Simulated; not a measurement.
# How far is this Zn2O3 from the hull?

Level of theory: DFT PBE, scalar-relativistic, plane waves, PAW. All cells share a 420 eV cutoff and Γ-centred k meshes spaced at most about 0.3 Å⁻¹ (2π included). No spin polarisation.

Energies over the elements count from the elements' standard structures at the same level (O₂ as a molecule), with no fitted energy shifts.

Temperature and zero-point effects are left out.

The competitors are the elements and 3 reference phases of this chemical system (from databases or known types: Zn5O12, ZnO, ZnO2), relaxed at the same level; other known phases may be missing.

The candidate was reached from: Li3In2 type (R-3m).

Space group R-3m:H (No. 166). a = 3.164 Å, b = 3.164 Å, c = 18.009 Å, α = 90.00°, β = 90.00°, γ = 120.00°
```csv
atom,site,symmetry,x,y,z
Zn,6c,3m,0.6667,0.3333,0.0689
O,3a,-3m,0.0000,0.0000,0.0000
O,6c,3m,0.3333,0.6667,0.1253
```

Problem. Is it stable, and against what?

Solution. Not stable. Its formation energy is -0.897 eV/atom. The lowest competing mixture at this composition is this:

```
 phase       space group             source  share of atoms  ΔE_f (eV/atom)
O₂ gas                 -            element          0.2000           0.000
   ZnO  P6_3mc (No. 186)  Materials Project          0.8000          -1.424
```

The mixture lies at -1.139 eV/atom, and the candidate lies 0.24 eV/atom above it. The candidate matches no cell in the subsets of the Crystallography Open Database and the Materials Project at hand. Such a cell could exist only far from equilibrium. It holds O–O pairs (shortest 1.49 Å, as in peroxide).
